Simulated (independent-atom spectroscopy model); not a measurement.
# Angle-resolved photoemission from 1.6 nm ZnO on Si

Calculated: angle-resolved photoelectron peak ratio of a uniform film on a substrate, with effective attenuation lengths from TPP-2M inelastic mean free paths (nominal band gaps) corrected for elastic scattering by the single-scattering albedo, Dirac-Hartree-Slater cross sections, magic-angle geometry in the dipole approximation. Angles are from the surface normal. Film ZnO (5.6 g/cm³) on Si (2.33 g/cm³), photon energy 5414.7 eV, peaks Zn 2s (film) and Si 1s (substrate).

Attenuation lengths: 5.75 nm for the film peak in the film, 4.97 nm for the substrate peak in the film and 6.42 nm in the substrate.

The ratio is R = R∞·[1 − exp(−d/(L_f cos θ))]/exp(−d/(L_s cos θ)), with L_f and L_s the first two lengths and R∞ = 0.5949 the ratio of the bulk signals, which holds the third.

| emission angle (°) | film/substrate ratio |
| --- | --- |
| 0 | 0.199 |
| 10 | 0.203 |
| 20 | 0.215 |
| 30 | 0.237 |
| 40 | 0.276 |
| 45 | 0.305 |
| 50 | 0.345 |
| 55 | 0.401 |
